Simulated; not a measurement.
Property card for ZrC

ZrC:
```cif
data_CZr
_chemical_formula_sum 'Zr1 C1'
_space_group_name_H-M_alt 'P 1'
_space_group_IT_number 1
_cell_length_a 2.91708
_cell_length_b 2.91708
_cell_length_c 2.91708
_cell_angle_alpha 90.000
_cell_angle_beta 90.000
_cell_angle_gamma 90.000
loop_
_space_group_symop_operation_xyz
  'x, y, z'
loop_
_atom_site_label
_atom_site_type_symbol
_atom_site_fract_x
_atom_site_fract_y
_atom_site_fract_z
_atom_site_occupancy
Zr1 Zr 0.00000 0.00000 0.00000 1
C1 C 0.50000 0.50000 0.50000 1
```

Space group Pm-3m (No. 221), CsCl type; conventional cell a = 2.9171 Å, b = 2.9171 Å, c = 2.9171 Å, α = 90.00°, β = 90.00°, γ = 90.00°.

Method: the unnamed program at the r²SCAN level (PAW). Geometry: relaxed at this level of theory. Other levels are named where they apply.

### Cell and energy

| Quantity | Result |
|---|---|
| Volume per atom | 12.41 Å³ |
| Density | 6.91 g/cm³ |
| Formation energy from the elements (no fitted shifts) | 319 meV/atom |

### Electronic structure

| Item | Value |
|---|---|
| Electronic character | metallic (no gap) |
| Density of states at the Fermi level | 1.1 states/eV per atom (mean over ±0.08 eV) |
| Gap with spin–orbit coupling | none (metallic) |

### Mechanics

| Property | Result |
|---|---|
| Bulk modulus (Birch–Murnaghan fit) | 200 GPa |
| Pressure derivative B′ | 3.9 |
| Elastic constants (relaxed ions, GPa) | C11 = 123, C12 = 240, C44 = -238 |
| Mechanical stability | unstable (C has a negative eigenvalue) |

### Charges

| Quantity | Value |
|---|---|
| Bader charges | Zr +1.72, C -1.72 e |

A made-up cell: these elements were put on the sites of a structure type; neither database checked (COD, Materials Project) lists it. It is not the phase usual at ambient conditions (space group No. 225). Symmetry was held in the r²SCAN relaxation. The run is not spin-polarised. As this level gives no gap, shear constants depend on the k-mesh and smearing (Fermi–Dirac, 0.1 eV here). The references are the lowest solids computed at this level, not always the standard phases. Scalar-relativistic: spin–orbit coupling is off unless named, which matters more the heavier the elements.

Potentials: the earlier of the program's two PAW sets. The files were generated under PBE; for other functionals the program regenerates the frozen cores, and for LDA and PBEsol the local potential too.
